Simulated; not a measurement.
Q: Each is relaxed and computed with PBEsol in a plane-wave PAW code. Which is the only one with a gap?
A. Ga2BiAs, P-4m2 (Ga on 2g, Bi on 1a, As on 1c)
B. GaAs, rock salt
C. InGaAs2, R3m (In on 3a, Ga on 3a, As on 3a, As on 3a)
D. Ga2AsP, R3m (Ga on 3a, Ga on 3a, P on 3a, As on 3a)

A: D, Ga2AsP, R3m (Ga on 3a, Ga on 3a, P on 3a, As on 3a). Ga2AsP: gap 0.96 eV (direct); InGaAs2: metal (PBEsol underestimates gaps and leaves none here, while real InGaAs alloys are semiconductors); Ga2BiAs: metal; GaAs: metal. Typed or built starts, not in the databases checked: GaAs, rock salt. Not the usual ambient phase: GaAs, rock salt. Standing as an ambient phase not checked: Ga2AsP, R3m (Ga on 3a, Ga on 3a, P on 3a, As on 3a); InGaAs2, R3m (In on 3a, Ga on 3a, As on 3a, As on 3a); Ga2BiAs, P-4m2 (Ga on 2g, Bi on 1a, As on 1c). Perhaps ordered models of mixed-site phases: Ga2AsP, R3m (Ga on 3a, Ga on 3a, P on 3a, As on 3a); InGaAs2, R3m (In on 3a, Ga on 3a, As on 3a, As on 3a). All cells were relaxed under the symmetry of their starts (and spin orders); stability against distortions was not tested throughout. Spin–orbit coupling is left out wherever it is not named.

Potentials: the later of the program's two PAW sets.
